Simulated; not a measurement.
ZnSe (rock salt, space group No. 225), LDA in a plane-wave PAW code, all energies at zero smearing, with the estimated change up to a 700 eV cutoff added, with one set of potentials and settings (totals compare only within such a set). Cell of 2 atoms (1 Zn, 1 Se): -8630.334 eV.

```tsv
element	reference phase	E (eV/atom)
Zn	P6_3/mmc, 2 atoms in the cell	-3246.2618
Se	P3_121, 3 atoms in the cell	-5383.2604
```

Formation energy per atom, worked out: (-8630.334 − 1×(-3246.2618) − 1×(-5383.2604))/2 = -0.406 eV/atom (-39 kJ per mol of atoms), at 0 K, without zero-point energy or fitted corrections.

Space group Fm-3m (rock salt). This is a known high-pressure phase of the composition, computed here at zero pressure and temperature. The LDA relaxation kept the symmetry of its start; of distortions, only those at the zone centre were tested. The references are the lowest solids computed at this level, not always the standard phases.

Potentials: the later of the program's two PAW sets.
